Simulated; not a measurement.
# MgSiH12O6F6: Electric field gradients

The cell is a COD entry, its atoms then relaxed with PBE in this cell.

Space group P2_1/c (No. 14); a = 6.7900, b = 9.4953, c = 8.4445 Å, β = 99.84°.

| site | Wyckoff | site symmetry | x | y | z |
| --- | --- | --- | --- | --- | --- |
| Mg | 2a | -1 | 0.0000 | 0.0000 | 0.0000 |
| Si | 2d | -1 | 0.5000 | 0.5000 | 0.0000 |
| H5 | 4e | 1 | 0.2509 | 0.2329 | 0.0315 |
| H9 | 4e | 1 | 0.0397 | 0.9336 | 0.3204 |
| H13 | 4e | 1 | 0.8105 | 0.9703 | 0.2665 |
| H17 | 4e | 1 | 0.2683 | 0.7765 | 0.0257 |
| H21 | 4e | 1 | 0.3663 | 0.8969 | 0.1414 |
| H25 | 4e | 1 | 0.2456 | 0.1715 | 0.2037 |
| O29 | 4e | 1 | 0.9394 | 0.9642 | 0.2298 |
| O33 | 4e | 1 | 0.2579 | 0.8765 | 0.0520 |
| O37 | 4e | 1 | 0.1732 | 0.1733 | 0.0930 |
| F41 | 4e | 1 | 0.4467 | 0.4514 | 0.1842 |
| F45 | 4e | 1 | 0.7179 | 0.4040 | 0.0362 |
| F49 | 4e | 1 | 0.6265 | 0.6459 | 0.0860 |

One atom of each set is listed.

All values are calculated (DFT, r2SCAN, plane waves and PAW, scalar-relativistic, 500 eV cutoff, Γ-centred 3×3×3 k-points, Fermi–Dirac smearing 0.02 eV), not measured.

Conventions: |V_zz| ≥ |V_yy| ≥ |V_xx|, η = (V_xx − V_yy)/V_zz, C_Q = eQV_zz/h.

²⁵Mg: I = 5/2, Q = 199.4 mb; H-2: I = 1, Q = 2.858 mb; O-17: I = 5/2, Q = -25.58 mb. Quadrupole moments are those of Pyykkö's year-2017 table.

Task: Give the quadrupolar parameters of the distinct sites.

Result: 

```tsv
site	atoms	first shell	V_zz (10²¹ V/m²)	η	C_Q (MHz)
Mg	2	6 O at 2.08–2.10 Å	0.15	0.58	0.702
Si	2	6 F at 1.72 Å	0.17	0.81	–
H5	4	1 O at 0.98 Å; also 1 F at 1.81 Å	3.52	0.14	0.243
H9	4	1 O at 0.98 Å; also 1 F at 1.89 Å	3.70	0.14	0.256
H13	4	1 O at 0.98 Å; also 1 F at 1.87 Å	3.62	0.14	0.250
H17	4	1 O at 0.98 Å; also 1 F at 1.80 Å	3.52	0.14	0.243
H21	4	1 O at 0.98 Å; also 1 F at 1.85 Å	3.60	0.14	0.248
H25	4	1 O at 0.98 Å; also 1 F at 1.85 Å	3.59	0.13	0.248
O29	4	2 H at 0.98 Å, 1 Mg at 2.08 Å	-15.74	0.70	9.74
O33	4	2 H at 0.98 Å, 1 Mg at 2.09 Å	-15.18	0.70	9.39
O37	4	2 H at 0.98 Å, 1 Mg at 2.10 Å	-15.09	0.71	9.33
F41	4	1 Si at 1.72 Å; also 2 H at 1.85–1.87 Å	12.11	0.25	–
F45	4	1 Si at 1.72 Å; also 2 H at 1.80–1.89 Å	12.37	0.21	–
F49	4	1 Si at 1.72 Å; also 2 H at 1.81–1.85 Å	12.22	0.21	–
```

At H5, H9, H13, H17, H21 and H25 V_zz points along its bond to O (within 1°) in each case. At F41, F45 and F49 V_zz points along its bond to Si (within 2°) in each case. 

Si, F have no stable isotope with a ground-state quadrupole moment in the table, so no C_Q is given.

At this cell the principal stresses reach 5 GPa in size with r2SCAN, which can matter for small gradients. The largest force is 0.5 eV/Å, so the atoms aren't at the calculated equilibrium and relaxing them would move these values. The lattice is static: at room temperature water may turn and average the couplings of its hydrogen. The entry's hydrogen positions were far off; the other atoms hardly move on relaxation.

Cost: the run behind this (52 atoms in its input) needed 2.8 min on one thread of Arm Neoverse V2. Command: `dft run input.yaml --threads 1 --pin off --max-ram 3072MiB --backend cpu --events-out ev --progress --plain --runs-dir out`. The host was shared with other jobs. The program was a development build.
